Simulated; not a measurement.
Input file for the program:

Input:
```yaml
crystal:
  lattice:
    - [3.3225110852, 0.0, 0.0]
    - [-1.6612555426, 2.8773790041, 0.0]
    - [0.0, 0.0, 5.6602292187]
  atoms:
    - { symbol: Sc, position: [0.6666666667, 0.3333333333, 0.717319231] }
    - { symbol: Sc, position: [0.3333333333, 0.6666666667, 0.282680769] }
    - { symbol: C, position: [0.0, 0.0, 0.5] }
kpoints:
  mp_grid: { grid: [14, 14, 7] }
  band_path:
    path:
      - [[0.0, 0.0, 0.0], [0.5, 0.0, 0.0], [0.3333333333, 0.3333333333, 0.0], [0.0, 0.0, 0.0], [0.0, 0.0, 0.5], [0.5, 0.0, 0.5], [0.3333333333, 0.3333333333, 0.5], [0.0, 0.0, 0.5]]  # Γ-M-K-Γ-A-L-H-A
      - [[0.5, 0.0, 0.5], [0.5, 0.0, 0.0]]  # L-M
      - [[0.3333333333, 0.3333333333, 0.5], [0.3333333333, 0.3333333333, 0.0]]  # H-K
    npoints: 12
hamiltonian:
  xc: r2scan
  pseudopotentials: { kind: paw }
scf:
  n_extra_bands: 8
  convergence: { dr2_threshold: 0.0000000001 }
  occupations: { method: gaussian, width: 0.05 }
checkpoint: { write: metal.run }
output:
  forces: true
  stress: true
  eigenvalues: true
  cutoff_correction: 700 eV
  dos:
    e_range: [-15.0, 12.0]
    de: 0.05
    nscf_kmesh: { grid: [21, 21, 11] }
    projected: { site_lists: { cell: [C, Sc] } }
```

Output (shortened):

```
Pseudopotential: Sc, paw, valence charge 11
Pseudopotential: C, paw, valence charge 4
Functional definition: r2SCAN
Crystal: 3 atoms, lattice volume = 54.112 Å³
Basis set: ecut = 500 eV, 1353 PW (Γ), exchange–correlation on 100×100×180 points (64 copies of the dense FFT grid, shifted against one another)
Bands: 21, of which v1, the nominal top of the filled ones, is band 13 counted from 1 (12 counted from 0)
Symmetry: 12 space group operations
Space group: P-3m1 (ITA 164), of the structure as read, at distance tolerance 3.8e-5 Å
k-points: 144 of 1372
SCF iter   1: F=—  HF=-4534.421442 eV  |F-HF|=—  |Δ(HF+E_count)|=         —  Δρ=1.22e-2  dr2=1.05e-1  dr2_τ=1.26e-1  ethr=1.77e-3  ⟨swp⟩=4.2  Hψ=11360  notcnv=0
preconditioner: auto → Kerker (q_TF=auto, 2.415 Å⁻¹)
SCF iter   2: F=—  HF=-4534.492163 eV  |F-HF|=—  |Δ(HF+E_count)|=   7.07e-2  Δρ=5.90e-3  dr2=2.91e-2  dr2_τ=1.10e-3  ethr=4.05e-4  ⟨swp⟩=2.0  Hψ=5811  notcnv=0  defer=237
SCF iter   3: F=—  HF=-4534.491359 eV  |F-HF|=—  |Δ(HF+E_count)|=   8.04e-4  Δρ=2.37e-3  dr2=7.56e-3  dr2_τ=1.22e-4  ethr=1.12e-4  ⟨swp⟩=2.0  Hψ=4198  notcnv=0  defer=237
SCF iter   4: F=—  HF=-4534.491228 eV  |F-HF|=—  |Δ(HF+E_count)|=   1.31e-4  Δρ=1.07e-3  dr2=1.08e-3  dr2_τ=4.87e-5  ethr=2.91e-5  ⟨swp⟩=2.0  Hψ=4255  notcnv=0  defer=237
SCF iter   5: F=—  HF=-4534.491132 eV  |F-HF|=—  |Δ(HF+E_count)|=   9.60e-5  Δρ=2.48e-4  dr2=7.19e-5  dr2_τ=6.42e-6  ethr=4.16e-6  ⟨swp⟩=2.0  Hψ=3516  notcnv=0  defer=237
SCF iter   6: F=—  HF=-4534.491135 eV  |F-HF|=—  |Δ(HF+E_count)|=   3.28e-6  Δρ=1.11e-4  dr2=1.03e-5  dr2_τ=3.18e-7  ethr=2.77e-7  ⟨swp⟩=2.0  Hψ=3386  notcnv=0  defer=237
SCF iter   7: F=—  HF=-4534.491135 eV  |F-HF|=—  |Δ(HF+E_count)|=   6.07e-8  Δρ=1.14e-5  dr2=8.32e-8  dr2_τ=4.62e-9  ethr=3.98e-8  ⟨swp⟩=2.0  Hψ=3509  notcnv=0  defer=237
SCF iter   8: F=—  HF=-4534.491136 eV  |F-HF|=—  |Δ(HF+E_count)|=   7.03e-7  Δρ=5.29e-6  dr2=3.04e-8  dr2_τ=4.27e-10  ethr=3.20e-10  ⟨swp⟩=2.2  Hψ=3700  notcnv=0  defer=237
SCF iter  10: F=-4534.491136 eV  HF=-4534.491136 eV  |F-HF|=6.37e-12  |Δ(HF+E_count)|=  1.77e-10  Δρ=2.13e-7  dr2=2.58e-11  dr2_τ=1.32e-12  ethr=1.00e-12  ⟨swp⟩=7.1  Hψ=12590  notcnv=0
SCF 1 converged in 10 iterations: F = -4534.491136 eV  dr2 = 2.58e-11
NSCF: frozen V_eff on 111 k-points
NSCF: frozen V_eff on 473 k-points
SCF converged after 10 iterations
Free energy (F): -4534.491136 eV
Harris-Foulkes:  -4534.491136 eV  (|F-HF|=6.37e-12)
Internal energy: -4534.488003 eV  (E = F + TS)
E sigma→0 (E₀):  -4534.489569 eV
Entropy (-TS):   -0.003132 eV (-1.044 meV/atom)
Estimated correction to a cutoff of 700 eV: -0.007034 eV
Fermi energy:    9.617832 eV
--- Per-component energies (eV) ---
  E_band       = -339.883391
  E_kinetic    = 611.292057
  E_local      = -1929.559602  (includes V_loc(G=0)·N_el)
  E_nonlocal   = 187.159951
  E_hartree    = 683.636271
  E_xc         = -249.289854
  E_vxc        = -350.448692  (∫ρ·V_xc dr)
  E_paw        = -2027.560808  (= ΣΔE_a)
  E_vpaw       = -247.624550  (= ΣTr[D̂ρ^β])
  E_aug_tail   = 0.000014  (compensation charges beyond the density's cutoff)
  E_vtau       = 22.024828  (kinetic-family band-sum trace: ∫τ·v_τ [+ j·A + Jᵃ·Aᵃ] dr)
  E_ewald      = -1809.664275
  E_core_change = -0.501757  (= ΣΔE_core)
  E_smearing   = -0.003132  (= −TS)
  E_closure    = 0.000000  (closes the sum)
  Σ components = -4534.491136   (vs F -4534.491136, Δ=0.00e0)
  [band-id]    e_kinetic+e_local+e_nonlocal+2·e_hartree+e_vxc+e_vpaw+e_augmentation_tail+e_vtau = -339.883453   (vs E_band -339.883391, Δ=-6.12e-5)
--- Forces (eV/Å), atoms counted from 1 ---
  atom   1  Sc     0.00000000     0.00000000    -0.00083058
  atom   2  Sc     0.00000000     0.00000000     0.00083058
  atom   3  C      0.00000000     0.00000000     0.00000000
  max |Σ_I F_I| component: 9.25e-18 eV/Å
--- Stress (GPa, compression-positive) ---
       -0.011826       0.000000       0.000000
        0.000000      -0.011826       0.000000
        0.000000       0.000000      -0.010588
  P = ⅓ Tr σ = -0.0114 GPa (-0.114 kbar)
--- Band table (eV; the first three rows and the last of 144) ---
  k-point 0: bands = ["-41.7171", "-41.6554", "-19.5676", "-19.2290", "-19.2290", "-19.1820", "-19.1820", "-19.1723", "-1.2749", "5.6508", "7.0922", "8.0368", "8.0368", "11.5541", "11.6639", "11.6639", "12.3784", "12.3784", "13.2483", "13.2483", "14.0394"]
  k-point 1: bands = ["-41.7161", "-41.6564", "-19.5580", "-19.2281", "-19.2281", "-19.1828", "-19.1828", "-19.1826", "-1.2562", "5.4162", "7.4049", "8.0292", "8.0292", "11.4536", "11.6244", "11.6244", "12.4407", "12.4407", "13.2899", "13.2899", "14.1149"]
  k-point 2: bands = ["-41.7138", "-41.6587", "-19.5340", "-19.2261", "-19.2261", "-19.2082", "-19.1848", "-19.1848", "-1.2134", "5.0448", "7.9896", "8.0125", "8.0125", "11.1883", "11.5431", "11.5431", "12.5935", "12.5935", "13.3669", "13.3669", "14.2867"]
  k-point 143: bands = ["-41.6492", "-41.6450", "-19.5115", "-19.4815", "-19.4573", "-19.3542", "-19.2345", "-19.2242", "-0.0742", "6.4558", "6.8152", "7.4502", "10.0294", "10.1659", "10.7024", "11.6225", "12.3517", "12.7174", "14.1868", "14.2591", "15.0844"]
```

Cost: roughly 40 core-seconds on shared cores.

The first step of the workflow began from a Materials Project structure, measured or hypothetical; the Crystallography Open Database copy checked does not list it. Whether it is the stable phase at ambient conditions was not checked. The r²SCAN relaxation kept the symmetry of its start; whether a distortion lowers the energy is not shown. The run is not spin-polarised.

Potentials: the later of the program's two PAW sets.

The program is a plane-wave DFT code.
